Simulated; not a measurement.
## YIn: frozen-core PAW against all-electron methods

```yaml
crystal:
  lattice:
    - [3.81000, 0.00000, 0.00000]
    - [0.00000, 3.81000, 0.00000]
    - [0.00000, 0.00000, 3.88620]
  atoms:
    - { symbol: Y, position: [0.50000, 0.50000, 0.50000] }
    - { symbol: In, position: [0.00000, 0.00000, 0.00000] }
```

Atoms are numbered in the order listed.

The cell comes from COD entry 1539397, which wasn't checked; take it as a given geometry. The listed cell was then made from it by scaling, straining or moving an atom.

Spin–orbit coupling is left out, though it moves levels of the heavy atoms by tenths of an eV or more.

Levels of theory: DFT, PBEsol, PAW with the program's default frozen-core files, scalar-relativistic; DFT, PBEsol, all-electron LAPW, scalar-relativistic.

For PAW: a Γ-centred 10×10×10 k mesh, Fermi–Dirac smearing of 0.03 eV, cutoff 420 eV, no spin polarisation; the PAW files were made with PBE, and the program remakes their frozen cores for this functional. LAPW targets a basis error of 0.5 meV/atom. The runs share mesh, smearing and spin set-up. Plane-wave (PAW) pressures include the program's estimate of the Pulay term.

Stress and pressure are positive in compression.

PAW results:

```tsv
quantity	PAW
pressure (GPa)	-5.35
stress xx (GPa)	-5.25
stress zz (GPa)	-5.55
```

Task: What does all-electron LAPW give for the same quantities?

Result: 
```csv
quantity,LAPW
pressure (GPa),-5.35
stress xx (GPa),-5.25
stress zz (GPa),-5.55
```

Cost: of two timed runs behind this (inputs of 2 atoms), the shorter took 11 s of wall time and the longer 45 s, on one thread of Arm Neoverse V1. Launch command: `dft run input.yaml --threads 1 --pin off --max-ram 3072MiB --backend cpu --events-out ev --progress --plain --runs-dir out`. The hosts were shared, and the program was a development build.
